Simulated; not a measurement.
SrFeO3 (cubic perovskite), relaxed and computed with several functionals (plane waves, PAW).

| functional | a (Å) | spin order and moments (μB) |
|---|---|---|
| PBEsol | 3.783 | ferromagnetic; net 0.67 per atom; largest site about 2.6 |
| HSE06 | 3.834 | ferromagnetic; net 0.80 per atom; largest site about 3.6 |
| r²SCAN | … | … |

**Question.** Complete the blanks.

**Answer.** 
- r²SCAN, a (Å): 3.830
- r²SCAN, spin order and moments (μB): ferromagnetic; net 0.79 per atom; largest site about 3.3

Spin orders computed, not proven ground states: SrFeO3, cubic perovskite with PBEsol ferromagnetic; SrFeO3, cubic perovskite with HSE06 ferromagnetic; SrFeO3, cubic perovskite with r²SCAN ferromagnetic. Standing as an ambient phase not checked: SrFeO3, cubic perovskite. All cells were relaxed under the symmetry of their starts (and spin orders); stability against distortions was not tested throughout. No Hubbard U is applied. Scalar-relativistic: spin–orbit coupling is off unless named, which matters more the heavier the elements.

Potentials: the later of the program's two PAW sets.

The program is a plane-wave DFT code.
